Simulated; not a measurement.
# Is this Te₃Pb₂ stable against decomposition?

The calculation used an electronic-structure code, DFT PBE, scalar-relativistic, plane waves, PAW. All cells share a 420 eV cutoff and Γ-centred k meshes spaced at most about 0.3 Å⁻¹ (about 0.25 or finer for metals, 2π included). No spin polarisation.

The zero of energy is the elements' standard structures at the same level; no fitted shifts are applied.

These are static total energies at zero pressure. Spin–orbit coupling, which can matter for Pb and Te, is left out. The reference form of Te is held partly by dispersion forces, which this level lacks.

The competitors are the elements and 1 reference phase of this chemical system (from databases or known types: TePb), relaxed at the same level; other known phases may be missing.

The candidate was reached from: Cu3Te2 type (P4mm).

Space group P4mm (No. 99). a = 4.674 Å, b = 4.674 Å, c = 8.975 Å, α = 90.00°, β = 90.00°, γ = 90.00°
| atom | site | symmetry | x | y | z |
| --- | --- | --- | --- | --- | --- |
| Te | 2c | 2mm. | 0.5000 | 0.0000 | 0.9649 |
| Te | 1a | 4mm | 0.0000 | 0.0000 | 0.3645 |
| Pb | 1a | 4mm | 0.0000 | 0.0000 | 0.7185 |
| Pb | 1b | 4mm | 0.5000 | 0.5000 | 0.2572 |

Problem. Where does it stand against these competitors?

Solution. Not stable. Its formation energy is -0.067 eV/atom. The lowest competing mixture at this composition is this:

```json
{"phase": "Te", "space group": "-", "source": "element", "share of atoms": "0.2000", "ΔE_f (eV/atom)": "0.000"}
{"phase": "TePb", "space group": "Fm-3m (No. 225)", "source": "textbook type", "share of atoms": "0.8000", "ΔE_f (eV/atom)": "-0.408"}
```

The mixture lies at -0.326 eV/atom, and the candidate lies 0.26 eV/atom above it. The candidate matches no cell in the subsets of the Crystallography Open Database and the Materials Project at hand. The margin is far too high for a likely synthesis.
